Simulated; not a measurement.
CoBr2:
```yaml
crystal:
  lattice:
    - [3.72942, 0.00000, 0.00000]
    - [-1.86471, 3.22978, 0.00000]
    - [0.00000, 0.00000, 6.16516]
  atoms:
    - { symbol: Co, position: [0.00000, 0.00000, 0.00000] }
    - { symbol: Br, position: [0.33333, 0.66667, 0.23114] }
    - { symbol: Br, position: [0.66667, 0.33333, 0.76886] }
```
The run is spin-polarised; directions of the spins, atom by atom: ↑ 0 0.

Relaxed with r²SCAN+D4. Special points in fractions of this cell's reciprocal vectors: Γ (0.000, 0.000, 0.000); M (0.500, 0.000, 0.000); K (0.333, 0.333, 0.000); A (0.000, 0.000, 0.500); L (0.500, 0.000, 0.500); H (0.333, 0.333, 0.500).

Q: List the band energies nearest the valence-band maximum at these points for plane-wave PAW r²SCAN+D4.

A: In eV from the valence-band maximum; about four levels below and three above (degenerate sets whole), none deeper than 8.9 eV; points with the same levels are listed once.

```
k                            below                above
---  -----------------------------  -------------------
Γ ↑  -1.01 -1.01 -0.86 -0.09 -0.09  4.41 5.95 8.96 8.96
M ↑        -2.11 -1.91 -0.55 -0.05       5.08 6.83 7.85
K ↑        -1.64 -1.64 -0.92 -0.92  5.48 9.14 9.56 9.56
A ↑          -1.09 -1.09 0.00 0.00  5.68 6.05 8.79 8.79
L ↑        -2.01 -1.93 -0.45 -0.24       4.88 6.52 8.15
H ↑        -1.73 -1.73 -0.37 -0.37       6.37 7.81 7.81
Γ ↓  -0.82 -0.82 -0.73 -0.73 -0.63       1.53 2.80 2.80
M ↓         -2.23 -2.10 -0.56 0.00       1.57 2.62 2.71
K ↓        -2.24 -2.24 -0.13 -0.13       1.49 2.39 2.39
A ↓        -0.90 -0.90 -0.73 -0.73       1.58 2.87 2.87
L ↓        -2.06 -1.82 -0.57 -0.03       1.56 2.50 2.82
H ↓        -1.87 -1.87 -0.14 -0.14       1.51 2.62 2.62
```

Space group P-3m1 (CdI2 type). The workflow started from a Materials Project entry (that database holds measured and hypothetical structures alike); the Crystallography Open Database files this formula in space group No. 164, but the cells were not matched. Its standing as an ambient phase is unchecked. The cell was relaxed with r²SCAN+D4 under the symmetry of its start; its stability against distortions is not shown here. Magnetic state: ferromagnetic, which is not the lowest found: of 3 collinear orders compared on coarse meshes, ferromagnetic layers coupled antiferromagnetically along c came out slightly lower in energy. Other orbital occupations within this spin state were not tried. No Hubbard U is applied. Scalar-relativistic: spin–orbit coupling is off unless named, which matters more the heavier the elements.

Potentials: the later of the program's two PAW sets.
